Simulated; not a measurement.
**What DFT gives for ThSi2Pd2**

```yaml
crystal:
  lattice:
    - [0.00000, 4.20112, 0.00000]
    - [4.20112, 0.00000, 0.00000]
    - [2.10056, 2.10056, -4.83014]
  atoms:
    - { symbol: Si, position: [0.37500, 0.37500, 0.25000] }
    - { symbol: Si, position: [0.62500, 0.62500, 0.75000] }
    - { symbol: Pd, position: [0.75000, 0.25000, 0.50000] }
    - { symbol: Pd, position: [0.25000, 0.75000, 0.50000] }
    - { symbol: Th, position: [0.00000, 0.00000, 0.00000] }
```

Level: r2SCAN, no spin polarisation; 500 eV; 9×9×9 Γ-centred mesh; fermi-dirac occupations (width 0.1 eV); the program, fixed geometry.

Forces: The largest is on Si1 (and as large on other atoms): 1.07 eV/Å, components (0.00, 0.00, 1.07). It makes 0° with the line to a nearest neighbour, Si2 at 2.42 Å, pointing towards it.
Stress: The pressure is 9.1 GPa (compression positive), so with the atoms held at these fractions the cell would first expand; the forces are large, so a full relaxation may end otherwise. The principal stresses 8.7, 8.7, 9.9 GPa differ, so its shape would change too.
Charges: Bader charges in e: Th +1.88, Si +0.00, Pd -0.94. In the mean Th gives up most and Pd takes most.
Electronic structure: It is a metal, with about 2.1 states/eV a cell as the mean within 0.25 eV of the Fermi level, mostly Si p (27 %), Th d (27 %) and Pd d (23 %).

Origin: a known structure type with other elements, at an estimated volume, so it need not be a known compound.

The run behind this (5 atoms in its input) needed 96 s (wall time) on one thread (processor not recorded). The program was a development build.
